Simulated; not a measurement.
## P started on a C site in zincblende SiC, 64 atoms, charge 0

Computed with DFT, r2SCAN, PAW, plane waves.

Input:

```yaml
crystal:
  lattice:
    - [8.713706, 0.000000, 0.000000]
    - [0.000000, 8.713706, 0.000000]
    - [0.000000, 0.000000, 8.713706]
  atoms:
    - { symbol: Si, position: [0.999954, 0.999403, 0.999923] }
    - { symbol: Si, position: [0.002169, 0.001666, 0.499109] }
    - { symbol: Si, position: [0.002178, 0.498586, 0.002202] }
    - { symbol: Si, position: [0.000931, 0.499120, 0.499645] }
    - { symbol: Si, position: [0.499149, 0.001695, 0.002201] }
    - { symbol: Si, position: [0.499606, 0.000384, 0.499604] }
    - { symbol: Si, position: [0.499604, 0.499102, 0.000956] }
    - { symbol: Si, position: [0.482229, 0.481698, 0.482225], spin: 0.2 }
    - { symbol: Si, position: [0.250399, 0.249865, 0.999813] }
    - { symbol: Si, position: [0.248186, 0.247657, 0.499028] }
    - { symbol: Si, position: [0.248279, 0.750564, 0.002074] }
    - { symbol: Si, position: [0.249534, 0.750244, 0.499512] }
    - { symbol: Si, position: [0.751075, 0.247688, 0.002038] }
    - { symbol: Si, position: [0.750769, 0.248977, 0.499570] }
    - { symbol: Si, position: [0.750874, 0.750326, 0.000879] }
    - { symbol: Si, position: [0.768155, 0.767550, 0.482391], spin: 0.2 }
    - { symbol: Si, position: [0.250394, 0.999290, 0.250394] }
    - { symbol: Si, position: [0.248256, 0.001517, 0.751052] }
    - { symbol: Si, position: [0.248140, 0.498465, 0.248187] }
    - { symbol: Si, position: [0.249526, 0.499032, 0.750772] }
    - { symbol: Si, position: [0.751075, 0.001478, 0.248287] }
    - { symbol: Si, position: [0.750871, 0.000353, 0.750841] }
    - { symbol: Si, position: [0.750775, 0.498979, 0.249531] }
    - { symbol: Si, position: [0.768167, 0.481777, 0.768170], spin: 0.2 }
    - { symbol: Si, position: [0.999792, 0.249876, 0.250410] }
    - { symbol: Si, position: [0.002048, 0.247758, 0.751113] }
    - { symbol: Si, position: [0.002021, 0.750587, 0.248270] }
    - { symbol: Si, position: [0.000876, 0.750375, 0.750897] }
    - { symbol: Si, position: [0.499000, 0.247652, 0.248185] }
    - { symbol: Si, position: [0.499531, 0.249012, 0.750813] }
    - { symbol: Si, position: [0.499530, 0.750249, 0.249509] }
    - { symbol: Si, position: [0.482343, 0.767666, 0.768192], spin: 0.2 }
    - { symbol: C, position: [0.125409, 0.124866, 0.125388] }
    - { symbol: C, position: [0.125423, 0.124884, 0.625563] }
    - { symbol: C, position: [0.125441, 0.624966, 0.125452] }
    - { symbol: C, position: [0.125453, 0.624913, 0.625447] }
    - { symbol: C, position: [0.625507, 0.124889, 0.125466] }
    - { symbol: C, position: [0.625482, 0.124923, 0.625442] }
    - { symbol: C, position: [0.625466, 0.624925, 0.125430] }
    - { symbol: C, position: [0.375093, 0.374541, 0.125234] }
    - { symbol: C, position: [0.371360, 0.370807, 0.626028] }
    - { symbol: C, position: [0.375109, 0.875216, 0.125653] }
    - { symbol: C, position: [0.371523, 0.878993, 0.624811] }
    - { symbol: C, position: [0.875783, 0.374587, 0.125668] }
    - { symbol: C, position: [0.879520, 0.370982, 0.624790] }
    - { symbol: C, position: [0.875810, 0.875269, 0.125356] }
    - { symbol: C, position: [0.879417, 0.878874, 0.626293] }
    - { symbol: C, position: [0.375072, 0.124683, 0.375072] }
    - { symbol: C, position: [0.375127, 0.125100, 0.875768] }
    - { symbol: C, position: [0.371381, 0.625508, 0.371365] }
    - { symbol: C, position: [0.371514, 0.624255, 0.879508] }
    - { symbol: C, position: [0.875792, 0.125122, 0.375094] }
    - { symbol: C, position: [0.875791, 0.124815, 0.875815] }
    - { symbol: C, position: [0.879501, 0.624271, 0.371517] }
    - { symbol: C, position: [0.879429, 0.625758, 0.879419] }
    - { symbol: C, position: [0.125273, 0.374527, 0.375089] }
    - { symbol: C, position: [0.125621, 0.374581, 0.875761] }
    - { symbol: C, position: [0.125624, 0.875224, 0.375125] }
    - { symbol: C, position: [0.125373, 0.875246, 0.875812] }
    - { symbol: C, position: [0.626020, 0.370853, 0.371375] }
    - { symbol: C, position: [0.624857, 0.370968, 0.879538] }
    - { symbol: C, position: [0.624882, 0.878973, 0.371554] }
    - { symbol: C, position: [0.626253, 0.878887, 0.879432] }
    - { symbol: P, position: [0.625156, 0.624653, 0.625252], spin: 0.2 }
  symmetry: { detect: false }
kpoints:
  mp_grid: { grid: [1, 1, 1], shift: [0.25, 0.25, 0.25] }
hamiltonian:
  xc: r2scan
magnetization:
  spin_polarized: true
scf:
  occupations: { method: fermi_dirac, width: 0.01 }
output:
  forces: true
  eigenvalues: true
  populations: true
  eigenstates: { kpoints: [[0.25, 0.25, 0.25]], e_range: [-6.0, 6.0], localisation: true }
```

Command:

```sh
dft run in.yaml --threads 4 --pin off --max-ram 61750MiB --runs-dir r --events-out ev --progress --plain --backend cuda --devices 0, --max-vram 37GiB
```

The program printed, less machine lines and repeats, with […] for rows cut from tables:

```
Pseudopotentials: kind: paw
Functional definition: r2SCAN
  parameter k0 = 0.174
  parameter k1 = 0.065
  parameter a1 = 4.9479
  exchange = r2scan_x(k0 = k0, k1 = k1, a1 = a1)
  correlation = r2scan_c
Crystal: 64 atoms, lattice volume = 661.620 Å³
Basis set: ecut = 500 eV, 16831 PW (Γ), exchange–correlation on 256×256×256 points (64 copies of the dense FFT grid, shifted against one another)
Bands: 193, of which v1, the nominal top of the filled ones, is band 129 counted from 1 (128 counted from 0)
Symmetry: 1 space group operations
k-points: 1
Non-local potential: Si, projectors of the file, l = 0: 2, l = 1: 2, l = 2: 2
Non-local potential: C, projectors of the file, l = 0: 2, l = 1: 2, l = 2: 1
Non-local potential: P, projectors of the file, l = 0: 2, l = 1: 2, l = 2: 2
PAW form: soft (Blöchl's): semilocal exchange-correlation on the pseudo side does not see the compensation charge
PAW frozen core: Si, regenerated for the run's functional (the file was generated under x = pbe(κ = 0.804, μ = 0.2195149727645171), c = pbe(β = 0.06672455060314922))
PAW frozen core: C, regenerated for the run's functional (the file was generated under x = pbe(κ = 0.804, μ = 0.2195149727645171), c = pbe(β = 0.06672455060314922))
PAW frozen core: P, regenerated for the run's functional (the file was generated under x = pbe(κ = 0.804, μ = 0.2195149727645171), c = pbe(β = 0.06672455060314922))
PAW one-centre angular grid: Si, 302 points (default); XC on 160 Gauss nodes
PAW one-centre angular grid: C, 302 points (default); XC on 239 of its mesh's 2573 points in the sphere
PAW one-centre angular grid: P, 302 points (default); XC on 160 Gauss nodes
Initial density: superposition of atomic densities (chi_scale 0.1, normalization cell)
Starting moments: Σ|m| = 1 μB on 5 of 64 sites
Initial wavefunctions: pseudopotential atomic-orbital guess
Functional: x = r2scan, c = r2scan; τ floored in thin density (d = 2e-4 eV/Å³)
SCF iter   1: F=—  HF=-29068.942496 eV  |F-HF|=—  |Δ(HF+E_count)|=         —  Δρ=7.27e-2 (↑7.24e-2 ↓7.27e-2)  dr2=1.71e2  dr2_τ=4.70e0  dr2_m=2.33e-2  M=0.785 μB ∫|m|=0.829 μB  β_m=0.30  ethr=3.10e-3  ⟨swp⟩=6.0  Hψ=1741  notcnv=0  defer=67
preconditioner: auto → Resta (q_TF=auto, 2.330 Å⁻¹)  ε∞=3.9  [insulator: Δε(μ)=0.042 eV  Ē_g=13.617 eV  σ=0.010 eV  W_gap=0.78  n_scr=146 (ndim 8)  ℏωp=23.1 eV  f_vac=0.000  D(μ)=19.20/eV (n_scr^D=146)  ε∞_Penn≈3.9]
spin=Collinear: Resta preconditioning applied to the charge; magnetization (m = ρ↑ − ρ↓) channel mixes plain (no charge-response kernel on spin).
SCF iter   2: F=—  HF=-29037.272397 eV  |F-HF|=—  |Δ(HF+E_count)|=    3.17e1  Δρ=4.23e-2 (↑4.21e-2 ↓4.23e-2)  dr2=5.66e1  dr2_τ=3.93e-1  dr2_m=1.38e-2  M=0.967 μB ∫|m|=1.008 μB  β_m=0.30  ethr=3.10e-3  ⟨swp⟩=3.0  Hψ=720  notcnv=0  defer=118  κ⁻¹=1.0e0(r=1)
SCF iter   3: F=—  HF=-29025.899638 eV  |F-HF|=—  |Δ(HF+E_count)|=    1.14e1  Δρ=1.48e-2 (↑1.44e-2 ↓1.48e-2)  dr2=3.30e0  dr2_τ=2.88e-1  dr2_m=7.51e-3  M=0.996 μB ∫|m|=1.056 μB  β_m=0.30  ethr=3.10e-3  ⟨swp⟩=3.0  Hψ=633  notcnv=0  defer=118  κ⁻¹=3.3e-3(r=2)
SCF iter   4: F=—  HF=-29027.317233 eV  |F-HF|=—  |Δ(HF+E_count)|=    1.42e0  Δρ=4.28e-3 (↑4.04e-3 ↓4.28e-3)  dr2=3.06e-1  dr2_τ=3.27e-3  dr2_m=4.55e-3  M=0.999 μB ∫|m|=1.054 μB  β_m=0.30  ethr=1.28e-3  ⟨swp⟩=3.0  Hψ=701  notcnv=0  defer=118  κ⁻¹=2.4e-4(r=3)
SCF iter   5: F=—  HF=-29027.339350 eV  |F-HF|=—  |Δ(HF+E_count)|=   2.21e-2  Δρ=1.35e-3 (↑1.35e-3 ↓1.32e-3)  dr2=1.75e-2  dr2_τ=1.15e-3  dr2_m=2.69e-3  M=0.999 μB ∫|m|=1.064 μB  β_m=0.30  ethr=1.19e-4  ⟨swp⟩=2.0  Hψ=536  notcnv=0  defer=118  κ⁻¹=3.1e-5(r=4)
SCF iter   6: F=—  HF=-29027.337983 eV  |F-HF|=—  |Δ(HF+E_count)|=   1.37e-3  Δρ=6.51e-4 (↑5.10e-4 ↓6.51e-4)  dr2=3.03e-3  dr2_τ=1.86e-5  dr2_m=1.58e-3  M=1.000 μB ∫|m|=1.076 μB  β_m=0.30  ethr=6.82e-6  ⟨swp⟩=3.0  Hψ=542  notcnv=0  defer=118  κ⁻¹=1.2e-6(r=5)
SCF iter   7: F=—  HF=-29027.340496 eV  |F-HF|=—  |Δ(HF+E_count)|=   2.51e-3  Δρ=4.43e-4 (↑4.08e-4 ↓4.43e-4)  dr2=6.30e-4  dr2_τ=7.70e-6  dr2_m=9.40e-4  M=1.000 μB ∫|m|=1.087 μB  β_m=1.20  ethr=1.18e-6  ⟨swp⟩=2.0  Hψ=497  notcnv=0  defer=118
Mixer restart at iter 7: flushing history
spin-set hold released at iteration 7 (site moments contracting): the magnetisation degrees of freedom join the quasi-Newton model from the next iteration; the mixer history was flushed
SCF iter   8: F=—  HF=-29027.348783 eV  |F-HF|=—  |Δ(HF+E_count)|=   8.29e-3  Δρ=1.41e-4 (↑1.33e-4 ↓1.41e-4)  dr2=2.70e-4  dr2_τ=3.73e-6  dr2_m=3.87e-5  M=1.000 μB ∫|m|=1.138 μB  β_m=1.20  ethr=2.45e-7  ⟨swp⟩=3.0  Hψ=740  notcnv=0  defer=118  κ⁻¹=1.0e0(r=1)
SCF iter   9: F=—  HF=-29027.348858 eV  |F-HF|=—  |Δ(HF+E_count)|=   7.45e-5  Δρ=7.31e-5 (↑7.03e-5 ↓7.31e-5)  dr2=1.00e-4  dr2_τ=7.10e-7  dr2_m=6.71e-7  M=1.000 μB ∫|m|=1.153 μB  β_m=1.20  ethr=1.05e-7  ⟨swp⟩=2.0  Hψ=525  notcnv=0  defer=118  κ⁻¹=8.7e-2(r=2)
SCF iter  10: F=—  HF=-29027.348854 eV  |F-HF|=—  |Δ(HF+E_count)|=   4.15e-6  Δρ=3.76e-5 (↑3.69e-5 ↓3.76e-5)  dr2=2.34e-5  dr2_τ=1.58e-7  dr2_m=4.41e-7  M=1.000 μB ∫|m|=1.155 μB  β_m=1.20  ethr=3.90e-8  ⟨swp⟩=2.0  Hψ=457  notcnv=0  defer=118  κ⁻¹=1.5e-2(r=3)
SCF iter  11: F=—  HF=-29027.348653 eV  |F-HF|=—  |Δ(HF+E_count)|=   2.00e-4  Δρ=1.69e-5 (↑1.62e-5 ↓1.69e-5)  dr2=5.46e-6  dr2_τ=2.66e-8  dr2_m=4.01e-8  M=1.000 μB ∫|m|=1.154 μB  β_m=1.20  ethr=9.11e-9  ⟨swp⟩=2.0  Hψ=609  notcnv=0  defer=118  κ⁻¹=1.7e-3(r=4)
SCF iter  12: F=—  HF=-29027.348656 eV  |F-HF|=—  |Δ(HF+E_count)|=   3.18e-6  Δρ=6.74e-6 (↑6.74e-6 ↓5.48e-6)  dr2=8.23e-7  dr2_τ=4.69e-9  dr2_m=2.68e-8  M=1.000 μB ∫|m|=1.154 μB  β_m=1.20  ethr=2.12e-9  ⟨swp⟩=2.5  Hψ=560  notcnv=0  defer=118  κ⁻¹=5.6e-4(r=5)
SCF iter  13: F=—  HF=-29027.348657 eV  |F-HF|=—  |Δ(HF+E_count)|=   4.40e-7  Δρ=1.88e-6 (↑1.88e-6 ↓1.72e-6)  dr2=6.31e-8  dr2_τ=8.63e-10  dr2_m=3.61e-9  M=1.000 μB ∫|m|=1.154 μB  β_m=1.20  ethr=3.89e-11  ⟨swp⟩=16.5  Hψ=2849  notcnv=0  κ⁻¹=8.4e-5(r=6)
SCF iter  14: F=-29027.348657 eV  HF=-29027.348657 eV  |F-HF|=3.61e-8  |Δ(HF+E_count)|=   5.19e-8  Δρ=1.09e-6 (↑1.07e-6 ↓1.09e-6)  dr2=2.26e-8  dr2_τ=1.53e-10  dr2_m=2.10e-10  M=1.000 μB ∫|m|=1.154 μB  ethr=2.46e-11  ⟨swp⟩=3.0  Hψ=908  notcnv=0
SCF 1 converged in 14 iterations: F = -29027.348657 eV  dr2 = 2.26e-8
  greatest PAW one-centre occupation: 0.798 electrons in one spin orbital (limit 2), on the P atom at site 63 (counted from 0), in its partial waves of l = 0
this state was not tested for a lower state beside it, because the mixer in use, unlike msr1, does not test its closes by its own steps (another_mixer; see scf.mixing.algorithm and scf.lower_state_search)
NSCF: frozen V_eff on 1 k-points
SCF converged after 14 iterations
Magnetization: 1.0000 μB (129.0000 up, 128.0000 down)
Absolute magnetization: 1.1582 μB (∫|ρ↑−ρ↓|, with the PAW one-centre terms)
Spin contamination: 0.0023 ħ² per cell (⟨S²⟩ above its minimum at these occupations)
Per-site moments (μB) at R_I (Å): [(0.004963074402178301, 0.7754872181003869), (0.004303917526807886, 0.7736046899696561), (0.00430341853089114, 0.7735545950221893), (0.005136792097169907, 0.7750800183778177), (0.004295941363118981, 0.7735024784289741), (0.005137409684316295, 0.7748185377055197), (0.005133674453214738, 0.7747874853073018), (0.008122831539045802, 0.7646048537185949), (0.00247894021
Free energy (F): -29027.348657 eV
Harris-Foulkes:  -29027.348657 eV  (|F-HF|=3.61e-8)
Internal energy: -29027.348656 eV  (E = F + TS)
E sigma→0 (E₀):  -29027.348656 eV
Entropy (-TS):   -0.000001 eV (-0.000 meV/atom)
Fermi energy:    11.842738 eV
--- Per-component energies (eV) ---
  E_band       = 854.647727
  E_kinetic    = 4357.726963
  E_local      = -3262.442879  (includes V_loc(G=0)·N_el)
  E_nonlocal   = 1625.685155
  E_hartree    = 1029.432523
  E_xc         = -3262.773288
  E_vxc        = -3808.228447  (∫ρ·V_xc dr)
  E_paw        = -20326.161486  (= ΣΔE_a)
  E_vpaw       = -295.434286  (= ΣTr[D̂ρ^β])
  E_aug_tail   = 0.000260  (compensation charges beyond the density's cutoff)
  E_vtau       = 178.475309  (kinetic-family band-sum trace: ∫τ·v_τ [+ j·A + Jᵃ·Aᵃ] dr)
  E_ewald      = -9185.511222
  E_core_change = -3.304683  (= ΣΔE_core)
  E_smearing   = -0.000001  (= −TS)
  E_closure    = -0.000000  (closes the sum)
  Σ components = -29027.348657   (vs F -29027.348657, Δ=0.00e0)
--- Forces (eV/Å), atoms counted from 1 ---
  atom   1  Si    -0.01263789    -0.01143552    -0.00807598
  atom   2  Si    -0.00454684    -0.00974614     0.02331911
  atom   3  Si    -0.00562017     0.02029846    -0.00893128
  atom   4  Si     0.01866582    -0.01824219    -0.01747178
  atom   5  Si     0.01093246    -0.01647478    -0.00685005
  atom   6  Si    -0.00335123     0.01796756    -0.00779893
  atom   7  Si    -0.00418446    -0.01484670     0.01053668
  atom   8  Si     0.07345817     0.07640478     0.07865242
  atom   9  Si     0.01194184     0.01206825    -0.01123436
  atom  10  Si     0.00658260     0.00079243     0.00886281
  atom  11  Si     0.01276606    -0.01209348    -0.01098907
  atom  12  Si    -0.00852245     0.01472415    -0.01481733
  atom  13  Si    -0.00001356     0.02053084     0.00130557
  atom  14  Si     0.01786095    -0.00365990    -0.02948665
  atom  15  Si     0.01419000     0.01719915     0.00969520
  atom  16  Si    -0.07307161    -0.06632664     0.06314906
  atom  17  Si     0.00944124    -0.01321859     0.01235690
  atom  18  Si     0.01780627    -0.00997217     0.00424818
  atom  19  Si     0.01949008     0.00988254     0.00907257
  atom  20  Si    -0.00897693    -0.02697056     0.01501024
  atom  21  Si     0.00142715    -0.00123085     0.01235471
  atom  22  Si     0.01266449     0.00794167     0.02066584
  atom  23  Si     0.01412327    -0.01482777    -0.00858248
  atom  24  Si    -0.07089685     0.06966034    -0.07393395
  atom  25  Si    -0.00063798     0.01008902     0.00933280
  atom  26  Si    -0.01016036     0.00934353    -0.00846322
  atom  27  Si    -0.00331542    -0.01395827     0.01420291
  atom  28  Si     0.01438398     0.00602935     0.00997687
  atom  29  Si     0.00965303     0.00831209     0.01084072
  atom  30  Si    -0.01501803    -0.01136447     0.00880584
  atom  31  Si    -0.01240256     0.01451307    -0.00192233
  atom  32  Si     0.05792030    -0.07863806    -0.07534375
  atom  33  C     -0.00169529     0.00283583     0.00338859
  atom  34  C     -0.00669677     0.00061135    -0.01854706
  atom  35  C     -0.01000585    -0.00282035    -0.00588481
  atom  36  C     -0.00742912     0.00507168     0.00011138
  atom  37  C     -0.00577521    -0.00383221    -0.00547082
  atom  38  C     -0.01256657    -0.00771448     0.00099225
  atom  39  C     -0.00453873    -0.00398410    -0.00176121
  atom  40  C     -0.00912430    -0.00221702    -0.00538623
  atom  41  C      0.00852565     0.01310195    -0.03776511
  atom  42  C     -0.00421136     0.00651777     0.00773099
  atom  43  C      0.00524394    -0.00909705     0.05053452
  atom  44  C     -0.00787950    -0.01212377     0.00398848
  atom  45  C     -0.00668691     0.00730909     0.05705537
  atom  46  C      0.00037445     0.00458773    -0.01509883
  atom  47  C     -0.00605479    -0.00464949    -0.05724118
  atom  48  C     -0.00352397    -0.00355609    -0.00199723
  atom  49  C     -0.01076758     0.01118704    -0.00177421
  atom  50  C      0.00338194    -0.04386325     0.00408505
  atom  51  C      0.00700442     0.05961401    -0.00359889
  atom  52  C     -0.01014473     0.00749078    -0.00293220
  atom  53  C      0.00558945    -0.01364165    -0.00086410
  atom  54  C     -0.00395796     0.05158546     0.00698384
  atom  55  C     -0.00789815    -0.05713021    -0.00599033
  atom  56  C     -0.01753402     0.00020474    -0.00097926
  atom  57  C      0.01507666    -0.00442667     0.00119841
  atom  58  C      0.01206312     0.00299808    -0.01005692
  atom  59  C     -0.01185048     0.00880678     0.00206356
  atom  60  C     -0.03816525     0.00001663     0.00706003
  atom  61  C      0.04165414     0.00868316    -0.00529164
  atom  62  C      0.03840095    -0.01159907     0.00345781
  atom  63  C     -0.04456521    -0.00113998    -0.00602027
  atom  64  P      0.00382247    -0.00162769    -0.00046220
  max |Σ_I F_I| component: 4.98e-5 eV/Å
--- Band table (eV) ---
  k-point 0 ↑: bands = ["-6.4456", "-5.6346", "-5.6344", "-5.5882", "-4.8478", "-4.8476", "-4.7980", "-4.1472", "-4.0609", "-4.0608", "-3.9722", "-3.4266", "-3.4222", "-3.4221", "-3.3616", "-3.3614", "-3.2791", "-3.0477", "-3.0474", "-2.9456", "-2.4256", "-2.4254", "-2.3254", "-2.1176", "-2.1175", "-1.9893", "-1.8800", "-1.8716", "-1.8715", "-1.8327", "-1.8324", "-1.5797", "0.8846", "1.1236", "1.1 …
  k-point 0 ↓: bands = ["-6.4160", "-5.6071", "-5.6070", "-5.5591", "-4.8222", "-4.8221", "-4.7710", "-4.1207", "-4.0372", "-4.0371", "-3.9498", "-3.4163", "-3.4019", "-3.4018", "-3.3447", "-3.3446", "-3.2544", "-3.0371", "-3.0369", "-2.9249", "-2.4077", "-2.4075", "-2.3062", "-2.1088", "-2.1086", "-1.9613", "-1.8733", "-1.8629", "-1.8628", "-1.8171", "-1.8169", "-1.5586", "0.9851", "1.1386", "1.1 …
--- Löwdin populations: 64 sites ---
  site symbol       q [e]    m [muB]
     0     Si      2.9042     0.0219
     1     Si      2.9007     0.0208
     2     Si      2.9007     0.0208
     3     Si      2.8988     0.0233
     4     Si      2.9006     0.0207
     5     Si      2.8988     0.0234
     6     Si      2.8988     0.0234
     7     Si      3.0487     0.0378
     8     Si      2.8990     0.0139
     9     Si      2.8960     0.0159
    10     Si      2.8934     0.0158
    11     Si      2.8946     0.0166
    12     Si      2.8934     0.0158
    13     Si      2.8945     0.0165
    14     Si      2.8937     0.0176
    15     Si      3.0511     0.0374
    16     Si      2.8989     0.0139
    17     Si      2.8933     0.0158
    18     Si      2.8960     0.0158
    19     Si      2.8946     0.0166
    20     Si      2.8933     0.0158
    21     Si      2.8937     0.0176
    22     Si      2.8945     0.0166
    23     Si      3.0512     0.0376
    24     Si      2.8989     0.0139
    25     Si      2.8934     0.0158
    26     Si      2.8934     0.0158
    27     Si      2.8937     0.0176
    28     Si      2.8960     0.0159
    29     Si      2.8947     0.0166
    30     Si      2.8947     0.0166
    31     Si      3.0511     0.0376
    32      C      5.0325     0.0214
    33      C      5.0474     0.0248
    34      C      5.0474     0.0248
    35      C      5.0346     0.0261
    36      C      5.0475     0.0248
    37      C      5.0346     0.0261
    38      C      5.0346     0.0261
    39      C      5.0217    -0.0000
    40      C      5.0204     0.0010
    41      C      5.0218     0.0000
    42      C      5.0225    -0.0008
    43      C      5.0218     0.0000
    44      C      5.0225    -0.0007
    45      C      5.0216    -0.0005
    46      C      5.0204     0.0006
    47      C      5.0217    -0.0000
    48      C      5.0218     0.0000
    49      C      5.0204     0.0010
    50      C      5.0224    -0.0007
    51      C      5.0218     0.0000
    52      C      5.0216    -0.0005
    53      C      5.0225    -0.0007
    54      C      5.0204     0.0006
    55      C      5.0217    -0.0000
    56      C      5.0218     0.0000
    57      C      5.0218     0.0000
    58      C      5.0216    -0.0005
    59      C      5.0204     0.0010
    60      C      5.0225    -0.0007
    61      C      5.0224    -0.0007
    62      C      5.0204     0.0006
    63      P      5.0856     0.0374
  spilling = 0.010971 (of n_electrons = 257.000000)
```

Total energies depend on the potentials used, so only differences within one code and one set of settings carry meaning.

The atoms are those of an earlier PBEsol relaxation. One k point and one spin start were run, so the state needn't be the lowest, and an added charge can sit in a band of the host.

Time: 13 s of wall time on one NVIDIA H100 with 4 processor threads, on a host shared with other runs; peak host memory 1.9 GiB.
